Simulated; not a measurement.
Data:

Starting cell, Cu₃N (ReO3 type, space group Pm-3m):

```yaml
crystal:
  lattice:
    - [3.82697, 0.00000, 0.00000]
    - [0.00000, 3.82697, 0.00000]
    - [0.00000, 0.00000, 3.82697]
  atoms:
    - { symbol: N, position: [0.00000, 0.00000, 0.00000] }
    - { symbol: Cu, position: [0.50000, 0.00000, 0.00000] }
    - { symbol: Cu, position: [0.00000, 0.00000, 0.50000] }
    - { symbol: Cu, position: [0.00000, 0.50000, 0.00000] }
```

Scan: atom 4 (Cu, nearest neighbour N at 1.913 Å; its periodic images, 3.8 Å or more away, move with it) is displaced along Cartesian x, direction (1.000, 0.000, 0.000) in Cartesian axes, by s. The other atoms stay.

Level of theory: PBE (plane waves to 420 eV, PAW, scalar-relativistic). k mesh 7×7×7 (Γ-centred), Fermi-Dirac smearing 0.05 eV. E stands for the smeared free energy. Cu3N is run without spin polarisation. Cu3N was relaxed with its symmetry unable to fall. ΔE is measured from the undisplaced structure.

The scan covers s from -0.380 to 0.380 Å in 11 points.

Q: Is the energy the same for equal positive and negative displacements?

A: Even: the same for both signs. With its periodic images moving along, the atom's site symmetry in this cell is 4/mmm.

Q: What force acts on the atom along the line at s = -0.380 Å?

A: 1.01 eV/Å.

Q: What is the energy change at s = 0.380 Å?

A: 166.9 meV/cell.

Q: What is the force constant k = d²E/ds² of this move at s = 0?

A: 1.87 eV/Å².

(For displaced atoms, the force is minus the slope of the energy, and its curvature is a force constant, which sets phonon frequencies.)
